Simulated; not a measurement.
**NbCuN2, first-principles data**

NbCuN2:
```
NbCuN2
1.0
    1.57677     0.91035     5.82841
   -1.57677     0.91035     5.82841
    0.00000    -1.82070     5.82841
Nb Cu N
1 1 2
Direct
  0.50000   0.50000   0.50000
  0.00000   0.00000   0.00000
  0.10572   0.10572   0.10572
  0.89428   0.89428   0.89428
```

Space group R-3m (No. 166); conventional cell a = 3.154 Å, b = 3.154 Å, c = 17.485 Å, α = 90.00°, β = 90.00°, γ = 120.00°.

Method: the unnamed program at the PBE level (PAW). Geometry: relaxed at this level of theory. Other levels are named where they apply.

### Cell and energy

- Volume per atom: 12.55 Å³
- Density: 6.10 g/cm³
- Formation energy from the elements (no fitted shifts): -0.41 eV/atom

### Electronic structure

* **Band gap**: 0.24 eV (indirect)
* **Valence-band maximum**: at T
* **Conduction-band minimum**: at L (3 equivalent valleys)
* **Smallest direct gap on the standard path**: 0.64 eV
* **Electron effective mass**: 0.15, 0.34, 1.1 mₑ (principal values)

### Magnetism

- Magnetic order = non-magnetic (starting moments vanished)

### Mechanics

- Bulk modulus (Birch–Murnaghan fit): 1930 kbar
- Pressure derivative B′: 4.1

The start of the workflow was typed in or built on a structure type; neither database checked (COD, Materials Project) lists it. Its standing as an ambient phase is unchecked. The PBE relaxation kept the symmetry of its start; whether a distortion lowers the energy is not shown. The workflow began spin-polarised and lost its moments. The references are the lowest solids computed at this level, not always the standard phases (solids in place of the gases). Scalar-relativistic: spin–orbit coupling is off unless named, which matters more the heavier the elements.

Potentials: the later of the program's two PAW sets.
